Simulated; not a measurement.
# BeS, first-principles data

BeS:
```cif
data_Be4S4
_chemical_formula_sum 'S4 Be4'
_space_group_name_H-M_alt 'Fm-3m'
_space_group_IT_number 225
_space_group_name_Hall '-F 4 2 3'
_cell_length_a 4.60807
_cell_length_b 4.60807
_cell_length_c 4.60807
_cell_angle_alpha 90.000
_cell_angle_beta 90.000
_cell_angle_gamma 90.000
loop_
_atom_site_label
_atom_site_type_symbol
_atom_site_symmetry_multiplicity
_atom_site_Wyckoff_symbol
_atom_site_fract_x
_atom_site_fract_y
_atom_site_fract_z
_atom_site_occupancy
S1 S 4 a 0.00000 0.00000 0.00000 1
Be1 Be 4 b 0.50000 0.50000 0.50000 1
```
(The calculation used a cell of 2 atoms; values per cell refer to that cell.)

Space group Fm-3m (No. 225), rock salt; conventional cell a = b = c = 4.6081 Å, α = β = γ = 90.00°.

Method: HSE06 (plane waves, PAW). The cell and atoms are relaxed at this level. Other levels are named where they apply.

Cell and energy:

```json
{
 "volume_per_atom": "12.23 Å³",
 "density": "2.79 g/cm³"
}
```

Electronic structure:

```json
{
  "band_gap": "1.74 eV (indirect)",
  "valence_band_maximum": "on the K–Γ line, 60 % of the way from K",
  "conduction_band_minimum": "at X (3 equivalent valleys)",
  "smallest_direct_gap_on_the_standard_path": "5.30 eV"
}
```

Mechanics:

```json
{
  "Bulk modulus (Birch–Murnaghan fit)": "115 GPa",
  "Pressure derivative B′": "3.8"
}
```

Charges:

```json
{
 "bader_charges": "S -1.67, Be +1.67 e"
}
```

The cell is a constructed one: a structure type filled with these elements; neither database checked (COD, Materials Project) lists it. COD files the formula under space group No. 216, so this cell is another polymorph or a model. Its standing as an ambient phase is unchecked. The cell was relaxed with HSE06 under the symmetry of its start; its stability against distortions is not shown here. The hybrid was solved on a coarse mesh, the path and, where they were found, the r²SCAN edge points; its band edges are the extreme levels among these.

Potentials: the later of the program's two PAW sets.
